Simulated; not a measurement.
ZrGe2 in space group P6/mmm (No. 191; Zr on 1a, Ge on 2d), plane-wave PAW PBEsol, all energies at zero smearing, with the estimated change up to a 700 eV cutoff added, with one set of potentials and settings (totals compare only within such a set). Cell of 3 atoms (1 Zr, 2 Ge): -12636.249 eV.

```csv
element,reference phase,E (eV/atom)
Zr,"Cmmm, 3 atoms in the cell",-4128.6684
Ge,"Fd-3m, 2 atoms in the cell",-4253.5039
```

Formation energy per atom, worked out: (-12636.249 − 1×(-4128.6684) − 2×(-4253.5039))/3 = -0.191 eV/atom (-18 kJ per mol of atoms), at 0 K, without zero-point energy or fitted corrections.

A made-up cell: these elements were put on the sites of a structure type; neither database checked (COD, Materials Project) lists it. COD files the formula under space group No. 63, so this cell is another polymorph or a model. Its standing as an ambient phase is unchecked. Symmetry was held in the PBEsol relaxation; of distortions, only those at the zone centre were tested. No spin polarisation was allowed. The references are the lowest solids computed at this level, not always the standard phases.

Potentials: the earlier of the program's two PAW sets. The files were generated under PBE; for other functionals the program regenerates the frozen cores, and for LDA and PBEsol the local potential too.
